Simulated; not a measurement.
PbSe (rock salt, Fm-3m) at seven volumes, DFT-PBE with PAW potentials, scaled uniformly. One row is withheld.

| V (Å³/atom) | P (GPa) | gap on the k-mesh (eV) |
|---|---|---|
| 27.345 | ? | ? |
| 28.246 | 3.31 | 0.24 |
| 29.148 | 1.51 | 0.34 |
| 30.049 | -0.01 | 0.43 |
| 30.951 | -1.30 | 0.52 |
| 31.852 | -2.40 | 0.59 |
| 32.753 | -3.33 | 0.65 |

Problem. Fit the shown pressures and predict the withheld one.

Solution. P = (3/2)B₀(x^(7/2) − x^(5/2))[1 + (3/4)(B′ − 4)(x − 1)] with x = (V₀/V)^(2/3). Least squares on the six rows gives V₀ = 30.043 Å³/atom, B₀ = 46.7 GPa, B′ = 4.47. At V = 27.345, x = 1.0647 and P = 5.43 GPa. The run itself gave 5.42 GPa.

Problem. Do the same for the gap.

Solution. A parabola in y = ln(V/V₀) gives E_g = 0.43 + (2.9)y + (-4)y² eV; at y = -0.0941 that is 0.12 eV. The run gave 0.12 eV.

The PBE relaxation kept the symmetry of its start; of distortions, only those at the zone centre were tested. Scalar-relativistic: spin–orbit coupling is off unless named, which matters more the heavier the elements.

Potentials: the later of the program's two PAW sets.
